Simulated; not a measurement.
Tl:
```
Tl
1.0
    3.46114     0.00000     0.00000
   -1.73057     2.99744     0.00000
    0.00000     0.00000     5.51240
Tl
2
Cartesian
  0.00000   1.99829   4.13430
  1.73057   0.99915   1.37810
```

Relaxed with PBEsol. Special points in fractions of this cell's reciprocal vectors: Γ (0.000, 0.000, 0.000); M (0.500, 0.000, 0.000); K (0.333, 0.333, 0.000); A (0.000, 0.000, 0.500); L (0.500, 0.000, 0.500); H (0.333, 0.333, 0.500).

Question: List the band energies nearest the Fermi level at these points for DFT-PBEsol with PAW potentials.

Answer: In eV from the Fermi level; about four levels below and three above (degenerate sets whole), none deeper than 8.9 eV; points with the same levels are listed once.

| k | below | above |
|---|---|---|
| Γ | -5.11 -2.89 | 7.89 7.89 9.98 9.98 |
| M | -5.84 -4.75 -0.73 | 0.48 1.29 3.75 |
| K | -4.67 -4.67 -1.39 | 1.74 1.74 2.76 |
| A | -8.66 -8.66 | 3.35 3.35 8.87 8.87 8.87 8.87 |
| L | -4.77 -4.77 -2.34 -2.34 | 5.49 5.49 6.13 6.13 |
| H | -4.13 -4.13 -0.98 -0.98 | 0.15 0.15 7.65 7.65 |

Space group P6_3/mmc (hcp (Mg type)). The cell was relaxed with PBEsol under the symmetry of its start. Scalar-relativistic: spin–orbit coupling is off unless named, which matters more the heavier the elements.

Potentials: the earlier of the program's two PAW sets. The files were generated under PBE; for other functionals the program regenerates the frozen cores, and for LDA and PBEsol the local potential too.
